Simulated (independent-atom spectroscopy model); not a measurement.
Model calculation of the angle-resolved photoelectron peak ratio of a uniform film on a substrate, with effective attenuation lengths from TPP-2M inelastic mean free paths (nominal band gaps) corrected for elastic scattering by the single-scattering albedo, Dirac-Hartree-Slater cross sections, magic-angle geometry in the dipole approximation. Angles are from the surface normal. Film MgF₂ (2.96 g/cm³) on InP (4.81 g/cm³), photon energy 1486.7 eV, peaks Mg 1s (film) and In 3d5/2 (substrate).

Attenuation lengths: 0.689 nm for the film peak in the film, 2.71 nm for the substrate peak in the film and 1.98 nm in the substrate.

Q: The model is R = R∞·[1 − exp(−d/(L_f cos θ))]/exp(−d/(L_s cos θ)), with L_f and L_s the lengths of the film and substrate peaks in the film, and R∞ = 0.4385 the ratio of the two bulk signals. How thick is the film?

```
emission angle (°)  film/substrate ratio
                 0                 0.214
                10                 0.217
                20                 0.226
                30                 0.243
                40                 0.270
                45                 0.290
                50                 0.314
                55                 0.346
```

A: d = 0.38 nm. At normal emission 1 − exp(−d/L_f) = 0.424 and exp(−d/L_s) = 0.869, which gives R ≈ 0.214.
